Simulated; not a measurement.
Input, command and steps of a relaxation.

```yaml
crystal:
  lattice:
    - [4.8313693363, 0.0, 0.0]
    - [0.0, 4.8313693363, 0.0]
    - [0.0, 0.0, 4.8313693363]
  atoms:
    - { symbol: Re, position: [0.0, 0.0, 0.0] }
    - { symbol: Re, position: [0.5, 0.5, 0.5] }
    - { symbol: Ru, position: [0.0, 0.5, 0.25] }
    - { symbol: Ru, position: [0.0, 0.5, 0.75] }
    - { symbol: Ru, position: [0.25, 0.0, 0.5] }
    - { symbol: Ru, position: [0.75, 0.0, 0.5] }
    - { symbol: Ru, position: [0.5, 0.75, 0.0] }
    - { symbol: Ru, position: [0.5, 0.25, 0.0] }
basis:
  ecutwfc: 420
kpoints:
  mp_grid: { grid: [4, 4, 4] }
hamiltonian:
  xc: pbe
scf:
  occupations: { method: gaussian, width: 0.1 }
  lower_state_search: "off"
output:
  forces: true
  stress: true
  eigenvalues: true
relax:
  adjacent_minimum: "off"
  f_tol: 0.04
  max_steps: 70
  cell: { stress_tol: 0.4 }
```

```bash
dft run input.yaml --threads 1 --pin off --max-ram 2560MiB --backend cpu --events-out ev --progress --plain --runs-dir out
```

Theory: DFT PBE, scalar-relativistic, plane waves, PAW.

Of 5 frames 5 are shown, positions in Å and forces in eV/Å; the SCF threshold varies from step to step. Steps run on the plane waves of an earlier cell, with a Pulay correction in the pressure. The basis is chosen afresh for the last frame, the zero of the energies, and at times for earlier ones too; energy and pressure step there, also at an unchanged geometry. The mark taken_back stands on steps that the optimiser undid.

```xyz
8
Lattice="4.8314 0.0000 0.0000 0.0000 4.8314 0.0000 0.0000 0.0000 4.8314" Properties=species:S:1:pos:R:3:forces:R:3 pbc="T T T" step=1 free_energy_over_end_meV_per_atom=7.75 pressure_GPa=7.58
Re    0.0000    0.0000    0.0000    0.0000    0.0000    0.0000
Re    2.4157    2.4157    2.4157    0.0000    0.0000    0.0000
Ru    0.0000    2.4157    1.2078    0.0000    0.0000    0.0000
Ru    0.0000    2.4157    3.6235    0.0000    0.0000    0.0000
Ru    1.2078    0.0000    2.4157    0.0000    0.0000    0.0000
Ru    3.6235    0.0000    2.4157    0.0000    0.0000    0.0000
Ru    2.4157    3.6235    0.0000    0.0000    0.0000    0.0000
Ru    2.4157    1.2078    0.0000    0.0000    0.0000    0.0000
8
Lattice="4.9218 0.0000 0.0000 0.0000 4.9218 0.0000 0.0000 0.0000 4.9218" Properties=species:S:1:pos:R:3:forces:R:3 pbc="T T T" step=2 free_energy_over_end_meV_per_atom=14.32 pressure_GPa=-9.10 taken_back
Re    0.0000    0.0000    0.0000    0.0000    0.0000    0.0000
Re    2.4609    2.4609    2.4609    0.0000    0.0000    0.0000
Ru    0.0000    2.4609    1.2305    0.0000    0.0000    0.0000
Ru    0.0000    2.4609    3.6914    0.0000    0.0000    0.0000
Ru    1.2305    0.0000    2.4609    0.0000    0.0000    0.0000
Ru    3.6914    0.0000    2.4609    0.0000    0.0000    0.0000
Ru    2.4609    3.6914    0.0000    0.0000    0.0000    0.0000
Ru    2.4609    1.2305    0.0000    0.0000    0.0000    0.0000
8
Lattice="4.8717 0.0000 0.0000 0.0000 4.8717 0.0000 0.0000 0.0000 4.8717" Properties=species:S:1:pos:R:3:forces:R:3 pbc="T T T" step=3 free_energy_over_end_meV_per_atom=0.25 pressure_GPa=-0.43
Re    0.0000    0.0000    0.0000    0.0000    0.0000    0.0000
Re    2.4358    2.4358    2.4358    0.0000    0.0000    0.0000
Ru    0.0000    2.4358    1.2179    0.0000    0.0000    0.0000
Ru    0.0000    2.4358    3.6537    0.0000    0.0000    0.0000
Ru    1.2179    0.0000    2.4358    0.0000    0.0000    0.0000
Ru    3.6537    0.0000    2.4358    0.0000    0.0000    0.0000
Ru    2.4358    3.6537    0.0000    0.0000    0.0000    0.0000
Ru    2.4358    1.2179    0.0000    0.0000    0.0000    0.0000
8
Lattice="4.8695 0.0000 0.0000 0.0000 4.8695 0.0000 0.0000 0.0000 4.8695" Properties=species:S:1:pos:R:3:forces:R:3 pbc="T T T" step=4 free_energy_over_end_meV_per_atom=0.21 pressure_GPa=-0.02
Re    0.0000    0.0000    0.0000    0.0000    0.0000    0.0000
Re    2.4347    2.4347    2.4347    0.0000    0.0000    0.0000
Ru    0.0000    2.4347    1.2174    0.0000    0.0000    0.0000
Ru    0.0000    2.4347    3.6521    0.0000    0.0000    0.0000
Ru    1.2174    0.0000    2.4347    0.0000    0.0000    0.0000
Ru    3.6521    0.0000    2.4347    0.0000    0.0000    0.0000
Ru    2.4347    3.6521    0.0000    0.0000    0.0000    0.0000
Ru    2.4347    1.2174    0.0000    0.0000    0.0000    0.0000
8
Lattice="4.8695 0.0000 0.0000 0.0000 4.8695 0.0000 0.0000 0.0000 4.8695" Properties=species:S:1:pos:R:3:forces:R:3 pbc="T T T" step=5 free_energy_over_end_meV_per_atom=0.00 pressure_GPa=-0.03
Re    0.0000    0.0000    0.0000    0.0000    0.0000    0.0000
Re    2.4347    2.4347    2.4347    0.0000    0.0000    0.0000
Ru    0.0000    2.4347    1.2174    0.0000    0.0000    0.0000
Ru    0.0000    2.4347    3.6521    0.0000    0.0000    0.0000
Ru    1.2174    0.0000    2.4347    0.0000    0.0000    0.0000
Ru    3.6521    0.0000    2.4347    0.0000    0.0000    0.0000
Ru    2.4347    3.6521    0.0000    0.0000    0.0000    0.0000
Ru    2.4347    1.2174    0.0000    0.0000    0.0000    0.0000
```

The start puts this composition into another compound's structure type, which needn't suit it. At the end the space group is Pm-3n (tolerance 0.05 Å).

Time: 28 s on 1 thread of Arm Neoverse V1, on a shared host, peak memory 0.42 GiB.

The k mesh is coarse. Spin–orbit coupling is left out, which can shift energies with elements as heavy as these.